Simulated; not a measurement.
FeBiO₃:
```xyz
10
Lattice="5.2019 0.0000 0.0000 0.0000 5.2019 0.0000 0.0000 0.0000 4.7670" Properties=species:S:1:pos:R:3 pbc="T T T"
Fe     0.0000     0.0000     2.2634
Fe     2.6010     2.6010     2.2634
Bi     0.0000     2.6010     0.1942
Bi     2.6010     0.0000     0.1942
O      2.6010     2.6010     4.0975
O      0.0000     0.0000     4.0975
O      1.3005     3.9015     1.5896
O      1.3005     1.3005     1.5896
O      3.9015     1.3005     1.5896
O      3.9015     3.9015     1.5896
```
The run is spin-polarised; directions of the spins, atom by atom: ↓ ↑ 0 0 ↑ ↓ 0 0 0 0.

Tensor components refer to the Cartesian frame of this cell.

Q: Give the high-frequency dielectric tensor and the Born effective charge tensors of the independent atoms from DFPT, PBEsol (plane waves, PAW).

A: 
ε∞:
```
10.7  0.00  0.00
0.00  10.7  0.00
0.00  0.00  8.48
```
Z* of atom 1 (Fe), rows: field, columns: displacement, in e:
```
2.95  0.00  0.00
0.00  2.95  0.00
0.00  0.00  3.97
```
Z* of atom 3 (Bi), rows: field, columns: displacement, in e:
```
5.41  0.00  0.00
0.00  5.41  0.00
0.00  0.00  3.62
```
Z* of atom 5 (O), rows: field, columns: displacement, in e:
```
-2.51   0.00   0.00
 0.00  -2.51   0.00
 0.00   0.00  -3.33
```
Z* of atom 7 (O), rows: field, columns: displacement, in e:
```
-2.92  -0.27   0.00
-0.27  -2.92   0.00
 0.00   0.00  -2.13
```

Space group P4mm. The workflow started from a Materials Project entry (that database holds measured and hypothetical structures alike); the Crystallography Open Database copy checked does not list it. It is not the phase usual at ambient conditions (space group No. 161). Symmetry was held in the PBEsol relaxation, as lowered by the spin order; its stability against distortions is not shown here. The final state is antiferromagnetic, chosen from 5 collinear starts compared on coarse meshes (ties went to the first, and starts can fall back to one state), not a proven ground state. No Hubbard U is applied. Spin–orbit coupling is left out wherever it is not named.

Potentials: the later of the program's two PAW sets.
